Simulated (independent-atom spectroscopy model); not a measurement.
**Neutron scattering length density of In₄Se₃**

Material: In₄Se₃, density 5.778 g/cm³ (from a DFT-relaxed cell). Calculated from tabulated bound coherent scattering lengths (real part) and cross sections, with absorption scaled as 1/v; nuclear scattering only. The compound holds a resonant absorber, so the scattering length and the 1/v rule are uncertain.

Wavelength 1.798 Å.

* Scattering length density: 2.01 × 10⁻⁶ Å⁻²
* Critical q: 0.0100 Å⁻¹
* Absorption coefficient: 4.05 cm⁻¹
* Incoherent coefficient: 0.0156 cm⁻¹
* N × coherent cross section (no crystal structure): 0.161 cm⁻¹
* 1/e length, absorption and incoherent: 2.46 mm
* X-ray scattering length density at Cu Kα (rₑNΣf₁, Henke): 41.7 × 10⁻⁶ Å⁻²
